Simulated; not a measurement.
A: CdSe (zinc blende), a = b = c = 6.1964 Å, α = β = γ = 90.00°
B: TiPbO₃ (cubic perovskite), a = 3.9665 Å, b = 3.9665 Å, c = 3.9665 Å, α = 90.00°, β = 90.00°, γ = 90.00°
C: ZnSe (zinc blende), a = b = c = 5.7330 Å, α = β = γ = 90.00°
D: NiO (rock salt), a = b = c = 4.217 Å, α = β = γ = 90.00°

Scan: energy over volume and axial ratio (atoms clamped). One method and one kind of scan serve all of them; meshes and ranges differ. All were relaxed with their symmetry unable to fall. NiO is run spin-polarised and with no Hubbard U; the real compound is an antiferromagnetic insulator, a state that this run doesn't describe. Relaxed NiO ends ferromagnetic. Spin-orbit coupling is left out. The PAW data are the program's earlier set. This is a high-temperature form of TiPbO3. TiPbO3 is run without spin polarisation. Other magnetic orders were not checked, so this need not be the ground state. (This holds for the magnetic or f-shell members.)

**Question.** Put the candidates in order of shear modulus C′ = (C11 − C12)/2 (fitted), highest first, for PBE (plane waves to 420 eV, PAW, scalar-relativistic).

**Answer.** B (82 GPa), D (40 GPa), C (17 GPa), A (9 GPa)

(A scan under strain: stresses follow from slopes of the energy per volume, elastic moduli from its curvatures.)
